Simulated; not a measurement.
InAs in space group C2/m (No. 12; In on 2d, As on 2a), plane-wave PAW PBE, all energies at zero smearing, with the estimated change up to a 700 eV cutoff added, with one set of potentials and settings (totals compare only within such a set). Cell of 2 atoms (1 In, 1 As): -10454.066 eV.

| element | reference phase | E (eV/atom) |
|---|---|---|
| In | I4/mmm, 1 atoms in the cell | -5597.8481 |
| As | R-3m, 2 atoms in the cell | -4856.1377 |

Formation energy per atom, worked out: (-10454.066 − 1×(-5597.8481) − 1×(-4856.1377))/2 = -0.040 eV/atom (-4 kJ per mol of atoms), at 0 K, without zero-point energy or fitted corrections.

The start was a constructed cell, a structure type filled with these elements. It relaxed to a slightly distorted rock-salt structure, in which each atom has six neighbours of the other kind; InAs takes the rock-salt structure under pressure. It is not the phase usual at ambient conditions (space group No. 216). The cell lies within 0.08 Å of space group R-3m, so the lower symmetry may be a remainder of the relaxation. The cell keeps a stress of up to 0.2 GPa. The PBE relaxation kept the symmetry of its start; its stability against distortions is not shown here. The references are the lowest solids computed at this level, not always the standard phases.

Potentials: the later of the program's two PAW sets.
